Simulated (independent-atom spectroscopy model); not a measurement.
**Neutron scattering length density of Ba₇BrClF₁₂**

Material: Ba₇BrClF₁₂, density 5.043 g/cm³ (from a DFT-relaxed cell). Computed from tabulated neutron scattering lengths and cross sections; absorption goes as the wavelength, and magnetic scattering is left out.

Input settings:

```yaml
task: "neutron"
elements: ["Ba", "Br", "Cl", "F"]
counts: [7, 1, 1, 12]
density: 5.043   # g/cm^3
wavelength: 1.798   # A
hydrogen: "none present"
```

Wavelength 1.798 Å.

```
Scattering length density                                : 2.79 × 10⁻⁶ Å⁻²
Critical q                                               : 0.0118 Å⁻¹
Absorption coefficient                                   : 0.112 cm⁻¹
Incoherent coefficient                                   : 0.0150 cm⁻¹
N × coherent cross section (no crystal structure)        : 0.205 cm⁻¹
1/e length, absorption and incoherent                    : 78.6 mm
X-ray scattering length density at Cu Kα (rₑNΣf₁, Henke) : 35.8 × 10⁻⁶ Å⁻²
```
